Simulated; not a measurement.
# Property card for GaN

GaN:
```
CELL_PARAMETERS angstrom
      0.00000     2.10995     2.10995
      2.10995     0.00000     2.10995
      2.10995     2.10995     0.00000
ATOMIC_POSITIONS crystal
  Ga 0.00000 0.00000 0.00000
  N  0.50000 0.50000 0.50000
```

Space group Fm-3m (No. 225), rock salt; conventional cell a = b = c = 4.2199 Å, α = β = γ = 90.00°.

Method: DFT-PBEsol with PAW potentials. Structure relaxed to zero pressure with the same functional. Other levels are named where they apply.

Cell and energy:

| Quantity | Result |
|---|---|
| Volume per atom | 9.39 Å³ |
| Density | 7.40 g/cm³ |
| Formation energy from the elements (no fitted shifts) | -0.15 eV/atom |

Electronic structure:

| Item | Result |
|---|---|
| Band gap | 0.54 eV (indirect) |
| Valence-band maximum | on the K–Γ line, 53 % of the way from K |
| Conduction-band minimum | at X (3 equivalent valleys) |
| Smallest direct gap on the standard path | 2.80 eV |
| Electron effective mass | 0.18, 0.18, 0.47 mₑ (principal values) |
| Electron effective mass with spin–orbit coupling | 0.18, 0.18, 0.47 mₑ (principal values) |
| Hole effective mass | 0.28, 1.1, 4.3 mₑ (principal values) |
| Hole effective mass with spin–orbit coupling | 0.28, 1.1, 4.3 mₑ (principal values) |
| HSE06 gap on the PBEsol cell | 1.88 eV |
| Gap with spin–orbit coupling | 0.54 eV |

Mechanics:

| Item | Result |
|---|---|
| Bulk modulus (Birch–Murnaghan fit) | 232 GPa |
| Pressure derivative B′ | 4.6 |
| Elastic constants (relaxed ions, GPa) | C11 = 360, C12 = 169, C44 = 216 |
| Mechanical stability | stable (all eigenvalues of C positive) |
| Hill bulk and shear moduli | 233 and 156 GPa |
| Young's modulus | 382 GPa |
| Poisson's ratio | 0.23 |
| Debye temperature from the elastic constants | 717 K |

Dielectric response:

| Item | Result |
|---|---|
| Electronic dielectric constant ε∞ (DFPT) | 8.21 |
| Born charges (a third of the trace) | Ga +3.57, N -3.57 e |

This is a known high-pressure phase of the composition, computed here at zero pressure and temperature. The PBEsol relaxation kept the symmetry of its start; its stability against distortions is not shown here. The references are the lowest solids computed at this level, not always the standard phases (solids in place of the gases). Scalar-relativistic: spin–orbit coupling is off unless named, which matters more the heavier the elements.

Potentials: the earlier of the program's two PAW sets. The files were generated under PBE; for other functionals the program regenerates the frozen cores, and for LDA and PBEsol the local potential too.
